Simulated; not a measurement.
With PBEsol in a plane-wave PAW code, BaTiO$_{3}$ in the hexagonal phase (P6_3/mmc; Pearson symbol hP30) relaxes to a = 5.687 Å, c = 13.877 Å. Ba on 2b has 12 nearest neighbours from 2.85 Å (anticuboctahedral); Ti on 4f has 6 nearest neighbours from 1.94 Å (octahedral); Ti on 2a has 6 nearest neighbours from 1.98 Å (octahedral). Its formation energy from the elements is -3.17 eV/atom, with no fitted shifts.

It is gapped at this level: 1.84 eV (direct). The valence maximum lies at Γ and the conduction minimum at Γ. The screened hybrid HSE06 puts the gap at 3.34 eV. Gap from PBEsol with spin–orbit coupling: 1.84 eV. Electrons at the band edge weigh 0.61, 0.61, 0.72 mₑ (principal values). The hole mass is 2.8, 6.0, 6.0 mₑ (principal values).

An equation-of-state fit gives a bulk modulus of 154 GPa. The relaxed-ion elastic constants in GPa are C11 = 274, C12 = 94.2, C13 = 87.1, C33 = 313, C44 = 65.3. The elastic constants imply a Debye temperature near 523 K.

The first step of the workflow began from a Materials Project structure, measured or hypothetical; the Crystallography Open Database files this formula in space group No. 194, but the cells were not matched. It is not the phase usual at ambient conditions (space group No. 99). The cell was relaxed with PBEsol under the symmetry of its start; its stability against distortions is not shown here. The run is not spin-polarised. The references are the lowest solids computed at this level, not always the standard phases (solids in place of the gases). Spin–orbit coupling is left out wherever it is not named.

Potentials: the later of the program's two PAW sets.
